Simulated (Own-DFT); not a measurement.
# An alloy series: diamond-structure SiGe

These are calculations, not measurements. The program, named Own-DFT, is a retired in-house plane-wave density functional code that no person has reviewed. Each row is one single-point run on a periodic cell that was not relaxed, without spin or spin-orbit coupling.

Settings of every run: PBE; PseudoDojo norm-conserving scalar-relativistic files; cutoff 42 hartree; 5 x 5 x 5 k mesh centred on Gamma; Fermi-Dirac smearing of 0.1 eV.

Known limits, some of them of some rows only: forces on such cells failed a check on a denser k mesh; forces on such cells moved up to 12 meV/angstrom on a denser k mesh; forces on such cells passed a denser k mesh, each cell not checked; stress not checked against mesh or cutoff.

Each cell has 16 atoms, with Ge and Si placed at random on their shared sites; x is the share of Ge. Lattice constants follow the straight line between measured values of the end members, and atoms start on the ideal sites of that lattice. Every atom was also moved at random, by a Gaussian of width 0.03 Å on each axis. u is the rms move along one axis. dE is the free energy for each Ge or Si site above the straight-line part, a + b x, of the fit below.

```
    x     cell   u (Å)  volume (Å³/atom)  P (GPa)  dE (meV/site)
0.125  Ge2Si14  0.0310            20.340     2.25            8.4
0.125  Ge2Si14  0.0360            20.340     2.32            9.9
0.125  Ge2Si14  0.0309            20.340     2.30           10.8
0.125  Ge2Si14  0.0306            20.340     2.23            4.2
0.250  Ge4Si12  0.0304            20.659     2.40           15.0
0.250  Ge4Si12  0.0250            20.659     2.36           10.0
0.250  Ge4Si12  0.0242            20.659     2.32            6.0
0.250  Ge4Si12  0.0304            20.659     2.33           12.0
0.500   Ge8Si8  0.0266            21.306     2.61            6.8
0.500   Ge8Si8  0.0318            21.306     2.82           18.2
0.500   Ge8Si8  0.0261            21.306     2.74           13.4
0.500   Ge8Si8  0.0266            21.306     2.76           13.9
0.750  Ge12Si4  0.0312            21.966        ?              ?
0.875  Ge14Si2  0.0303            22.302     3.72            7.7
0.875  Ge14Si2  0.0297            22.302     3.71            9.7
0.875  Ge14Si2  0.0202            22.302     3.56           -2.4
0.875  Ge14Si2  0.0305            22.302     3.62            5.7
```

## Worked fit

Fit E = a + b x + W x (1 - x) + k (u² - 0.03²) to the rows shown. It gives W = 62 ± 13 meV/site and k = 15 ± 4 eV/Å², with a scatter of 2.9 meV/site. Part of W is bond strain that relaxing the atoms would remove. The pressures follow P = 2.22 + 0.18 x + 1.67 x² GPa, with a scatter of 0.06.

## Withheld member

Question: what pressure and dE should the cell at x = 0.750 give?

The fits give 3.3 GPa and 13 meV/site. The calculation gave 3.29 GPa and 10.4 meV/site.
